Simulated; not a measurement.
What DFT gives for ThTeO

```
Th Te O
1.0
     4.17889    0.00000    0.00000
     0.00000    4.17889    0.00000
     0.00000    0.00000    7.64153
Th Te O
2 2 2
Direct
  0.25000 0.25000 0.17116
  0.75000 0.75000 0.82884
  0.25000 0.25000 0.63421
  0.75000 0.75000 0.36579
  0.75000 0.25000 0.00000
  0.25000 0.75000 0.00000
```

Method: r2SCAN, spin-orbit coupling; PAW, plane waves to 500 eV, 6×6×4 Γ-centred mesh, cold occupations (width 0.0232 eV), atoms fixed.

The state carries no moments; the state need not be the lowest.

Task: Give the Bader charges.

Result: Bader charges in e: Th +2.45, Te -1.05, O -1.40. In the mean Th gives up most and O takes most.

Task: Which atom feels the largest force, and which way?

Result: The largest is on Th1 (and as large on other atoms): 0.53 eV/Å, components (0.00, 0.00, -0.53). It makes 58° with the line to a nearest neighbour, O5 at 2.47 Å.

Task: Is there a gap, and of what kind?

Result: The gap is 0.30 eV, direct at the points sampled.

Task: What is the character of the valence top and the conduction bottom?

Result: Within 0.7 eV of the edges, the states project mainly on Te p (69 %) below the gap and on Th f (44 %) and Th d (44 %) above it.

Origin: a database entry at a rescaled volume.

The run behind this (6 atoms in its input) took 3.7 min of wall time on 2 threads (processor not recorded). The program was a development build.
